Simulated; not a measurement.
Clean, relaxed (010) surface of TiGe$_{2}$, space group Fddd (No. 70) (top face towards +c; atoms held fixed, by place in the list: 1, 2, 3):

```
CELL_PARAMETERS angstrom
4.98596 0.00000 0.00000
-2.49298 4.25496 0.00000
0.00000 0.00000 21.36855
ATOMIC_POSITIONS crystal
Ti 0.50000 0.00000 0.39778
Ge 0.83187 0.66374 0.39778
Ge 0.16813 0.33626 0.39778
Ti 0.50000 0.50000 0.50289
Ge 0.17071 0.83045 0.50278
Ge 0.82929 0.16955 0.50278
Ti 0.00000 0.00000 0.60270
Ge 0.34649 0.66691 0.61196
Ge 0.65351 0.33309 0.61196
```

Level of theory: DFT PBE+D3(BJ), scalar-relativistic, plane waves, PAW. Plane waves to 420 eV, a k mesh through Γ of 7×7×1 on the computed 9-atom cell and Gaussian smearing (0.10 eV); no spin polarisation. The cell repeats along c with a dipole correction in the vacuum.

E_ads counts from the clean slab and the free adsorbate (spin-polarised where it has unpaired electrons); negative means bound. With the adsorbate the cell is lengthened along c to keep the vacuum.

Q: Li (atom) is put at the hollow (Ge-Ge-Ti) at (0.00, 0.33) site, one adsorbate per 21.2 Å². What structure does it relax to?

A: E_ads = -2.10 eV. Contacts: Li–Ge 2.47 Å, Li–Ge 2.48 Å, Li–Ti 3.25 Å.

```xyz
10
Lattice="4.9860 0.0000 0.0000 -2.4930 4.2550 0.0000 0.0000 0.0000 23.3685" Properties=species:S:1:pos:R:3 pbc="T T T"
Ti    2.4930    0.0000    8.5000
Ge    2.4930    2.8242    8.5000
Ge    0.0000    1.4308    8.5000
Ti    1.2365    2.1444   10.7408
Ge   -1.2151    3.5383   10.7157
Ge    3.6974    0.7381   10.7333
Ti    0.0032   -0.0220   12.7933
Ge    0.1387    2.9574   13.1054
Ge    2.2740    1.3806   13.1174
Li   -1.2269    2.0619   14.9685
```

Each end is the local minimum or symmetric point that its start leads to. The slab is only 4.4 Å thick, so the energies aren't converged with thickness.

Wall time of the runs, where recorded: PBE+D3(BJ) single point, 74 s on one thread; PBE+D3(BJ) cell relaxation (6 atoms), 3.1 min on 2 threads; PBE+D3(BJ) relaxation (4 runs, 9 to 10 atoms), 3 to 6.1 min each on 2 threads. They ran on various AMD EPYC and Intel Xeon processors (where recorded). Launch command of the longest: `dft run input.yaml --threads 2 --pin off --max-ram 5120MiB --backend cpu --events-out ev --progress --plain --runs-dir out`. This isn't a like-for-like benchmark. Some hosts were shared with other jobs. The program was a development build.
